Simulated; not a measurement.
**Calculated with an electronic-structure code: RbH, settings compared**

The command:

```bash
dft run input.yaml --threads 1 --pin off --max-ram 2560MiB --backend cpu --events-out ev --progress --plain --runs-dir out
```

The input file (plane waves):

```yaml
crystal:
  lattice:
    - [0.0, 3.245527, 3.245527]
    - [3.245527, 0.0, 3.245527]
    - [3.245527, 3.245527, 0.0]
  atoms:
    - { symbol: Rb, position: [0.0, 0.0, 0.0] }
    - { symbol: H, position: [0.5, 0.5, 0.5] }
  symmetry: { tolerance: 0.0003 }
kpoints:
  mp_grid: { grid: [5, 5, 5], shift: [0, 0, 0] }
magnetization:
  spin_polarized: false
scf:
  occupations: { method: gaussian, width: 0.1169 }
hamiltonian:
  pseudopotentials: { kind: paw }
  xc: pbe
basis:
  ecutwfc: 420
output:
  forces: true
  stress: true
  eigenvalues: true
```

Origin of the cell: a known structure type with other elements, at an estimated volume, so it need not be a known compound.

Output of this run (shortened):

```
SCF iter   1: F=—  HF=-3283.464569 eV  Δρ=4.73e-4  dr2=1.40e-4
SCF iter   2: F=—  HF=-3283.465134 eV  Δρ=1.49e-4  dr2=8.84e-6
SCF iter   3: F=—  HF=-3283.465240 eV  Δρ=6.74e-5  dr2=1.81e-6
SCF iter   4: F=—  HF=-3283.465274 eV  Δρ=2.64e-5  dr2=3.63e-7
SCF iter   5: F=-3283.465277 eV  HF=-3283.465277 eV  Δρ=4.09e-6  dr2=9.62e-9
SCF iter   6: F=-3283.465277 eV  HF=-3283.465277 eV  Δρ=4.55e-7  dr2=1.27e-10
SCF 1 converged in 6 iterations: F = -3283.465277 eV  dr2 = 1.27e-10
SCF converged after 6 iterations
Free energy (F): -3283.465277 eV
Harris-Foulkes:  -3283.465277 eV  (|F-HF|=4.54e-10)
Internal energy: -3283.465277 eV  (E = F + TS)
E sigma→0 (E₀):  -3283.465277 eV
Fermi energy:    2.447986 eV
--- Per-component energies (eV) ---
  E_band       = -107.075376
  E_kinetic    = 204.126439
  E_local      = -631.131923  (includes V_loc(G=0)·N_el)
  E_nonlocal   = 174.246609
  E_hartree    = 165.391329
  E_xc         = -138.980487
  E_vxc        = -147.684106  (∫ρ·V_xc dr)
  E_paw        = -2618.348982  (= ΣΔE_a)
  E_vpaw       = -37.414026  (= ΣTr[D̂ρ^β])
  E_aug_tail   = -0.001024  (compensation charges beyond the density's cutoff)
  E_ewald      = -438.767237
  E_smearing   = -0.000000  (= −TS)
  Σ components = -3283.465277   (vs F -3283.465277, Δ=0.00e0)
--- Forces (eV/Å), atoms counted from 1 ---
  atom   1  Rb    -0.000000     0.000000     0.000000
  atom   2  H      0.000000    -0.000000     0.000000
  max |Σ_I F_I| component: 0.0 eV/Å
--- Stress (GPa, compression-positive) ---
       -1.599133      -0.000000      -0.000000
       -0.000000      -1.599133       0.000000
       -0.000000      -0.000000      -1.599133
  P = ⅓ Tr σ = -1.5991 GPa (-15.991 kbar)
```

The same input was run again with these changes:

1. `crystal.symmetry` { tolerance: 0.0003 } → { detect: false }; `scf.occupations.method` gaussian → methfessel_paxton; `scf.occupations.width` 0.1169 → 0.01
2. `kpoints.mp_grid.grid` [5, 5, 5] → [3, 3, 3]; `hamiltonian.xc` pbe → r2scan
3. `magnetization` { spin_polarized: false } → { spin_polarized: true } (starts: ferro); `hamiltonian.pseudopotentials` { kind: paw } → { kind: nc, accuracy: standard }; typed moments: Rb1 3, H2 1
4. `crystal.lattice` scaled; `scf.max_iter` default → 60

```tsv
run	end	SCF iterations	P (GPa)	max force component (eV/Å)	moment (μB)	ΔE(σ→0) (meV/atom)
base	converged	6	-1.60	0.000	–	0
1	converged	5	-1.60	0.000	–	0.00
2	converged	6	-1.82	0.000	–	–
3	converged	13	-1.56	0.000	0.00	–
4	converged	6	48.15	0.000	–	–
```

Energies are compared only where functional, datasets, charge and starting cell are the same.

Not properties of the system: run 2 (too coarse or loose: `kpoints.mp_grid.grid` = [3, 3, 3]), run 4 (a lattice far too small).

Run 2: the cutoff lies below the datasets' advice.
Run 3: a starting moment was lost; the cutoff lies below the datasets' advice.

The base run took 0.78 s on 1 thread of Arm Neoverse V1, with other jobs on the host, peak memory 0.27 GiB, from the program's own first density.
